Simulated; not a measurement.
A starting guess for Mo2N:

```xyz
6
Lattice="3.9780 0.0000 0.0000 0.0000 3.9780 0.0000 0.0000 0.0000 6.0698" Properties=species:S:1:pos:R:3 pbc="T T T"
Mo     0.0000     0.0000     0.0000
Mo     1.9890     1.9890     0.0000
Mo     1.9890     0.0000     1.6389
Mo     0.0000     1.9890     4.4310
N      1.9890     0.0000     4.2489
N      0.0000     1.9890     1.8210
```

### Question
What pressure and largest force component does plane-wave PAW PBE find here?

### Answer
-17.2 GPa and 2.23 eV/Å.

### Question
Cell and atoms are relaxed under the start's symmetry. What changes?

### Answer
The volume shrinks by 23.2 % and the energy changes by -1522 meV/atom; space group P4/mmm (from P4/nmm). Structure at the end of this first relaxation, on a coarse k-mesh:
```xyz
6
Lattice="4.2038 0.0000 0.0000 0.0000 4.2038 0.0000 0.0000 0.0000 4.1763" Properties=species:S:1:pos:R:3 pbc="T T T"
Mo     0.0000     0.0000     0.0000
Mo     2.1019     2.1019     0.0000
Mo     2.1019     0.0000     2.0881
Mo     0.0000     2.1019     2.0882
N      2.1019     0.0000     4.1762
N      0.0000     2.1019     0.0001
```

The cell is a constructed one: a structure type filled with these elements; neither database checked (COD, Materials Project) lists it. COD files the formula under space group No. 141, so this cell is another polymorph or a model. Whether it is the stable phase at ambient conditions was not checked. Symmetry was held in the PBE relaxation; its stability against distortions is not shown here. The run is not spin-polarised.

Potentials: the later of the program's two PAW sets.
